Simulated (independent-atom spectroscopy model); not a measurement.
Computed as the mass-weighted sum of elemental attenuation coefficients from the Elam tables. Densities come from database cells, mostly DFT-relaxed, and some compounds are hypothetical. Photon energy 50 keV.

Problem. Which material comes closest to a target of 0.56 for narrow-beam half-value layer (mm)?
A. Sr₂CuBrO₂ (4.371 g/cm³)
B. Ca₂FeMoO₆ (4.554 g/cm³)
C. LaFe₂Si₂ (6.283 g/cm³)
D. NaSrP₃O₉ (3.012 g/cm³)
E. Ba₃LiRu₂O₉ (5.921 g/cm³)

Solution. B. The values are Ba₃LiRu₂O₉ 0.122; LaFe₂Si₂ 0.150; Sr₂CuBrO₂ 0.385; Ca₂FeMoO₆ 0.563; NaSrP₃O₉ 1.46.
